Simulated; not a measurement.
One crystal and one scan (scan of one atom of the cell) at two levels, PBE (plane waves to 420 eV, PAW, scalar-relativistic) and r2SCAN (plane waves to 500 eV, PAW, scalar-relativistic), each from its own relaxed cell and on its own mesh. The cell shown is that of PBE.

Starting cell, MoSi₂ (MoSi2 type, space group I4/mmm):

```yaml
crystal:
  lattice:
    - [-1.60850, 1.60850, 3.93661]
    - [1.60850, -1.60850, 3.93661]
    - [1.60850, 1.60850, -3.93661]
  atoms:
    - { symbol: Mo, position: [0.00000, 0.00000, 0.00000] }
    - { symbol: Si, position: [0.33511, 0.33511, 0.00000] }
    - { symbol: Si, position: [0.66489, 0.66489, 0.00000] }
```

In each cell atom 2 (Si, nearest neighbour Si at 2.596 Å; its periodic images, 3.2 Å or more away, move with it) moves by s·(0.000, 0.000, 1.000) (towards the nearest neighbour), the rest being held.

E stands for the smeared free energy. MoSi2 is run without spin polarisation. MoSi2 was relaxed with its symmetry unable to fall. The PAW data are the program's earlier set. With partly filled bands, energies and forces of such displacements shift with the k mesh and the smearing. Both scans cover s from -0.260 to 0.260 Å.

ΔE (meV/cell), each from the undisplaced structure of its own level:

```json
[
 {"s (Å)": "-0.260", "PBE": "419", "r2SCAN": "455"},
 {"s (Å)": "-0.208", "PBE": "266", "r2SCAN": "289"},
 {"s (Å)": "-0.156", "PBE": "149", "r2SCAN": "162"},
 {"s (Å)": "-0.104", "PBE": "66", "r2SCAN": "72"},
 {"s (Å)": "-0.052", "PBE": "16", "r2SCAN": "18"},
 {"s (Å)": "0.000", "PBE": "0", "r2SCAN": "0"},
 {"s (Å)": "0.052", "PBE": "17", "r2SCAN": "18"},
 {"s (Å)": "0.104", "PBE": "68", "r2SCAN": "withheld"},
 {"s (Å)": "0.156", "PBE": "156", "r2SCAN": "168"},
 {"s (Å)": "0.208", "PBE": "281", "r2SCAN": "305"},
 {"s (Å)": "0.260", "PBE": "448", "r2SCAN": "487"}
]
```

Estimate the r2SCAN value at 0.104 from the PBE value there and the ratio of the two levels in the rows at 0.156 and 0.208.

At 0.156 and 0.208 the ratio r2SCAN/PBE averages 1.081, which gives 1.081 × 68 = 74 meV/cell. The calculation gives 73 meV/cell, +7.4 % against PBE.

(For displaced atoms, the force is minus the slope of the energy, and its curvature is a force constant, which sets phonon frequencies.)
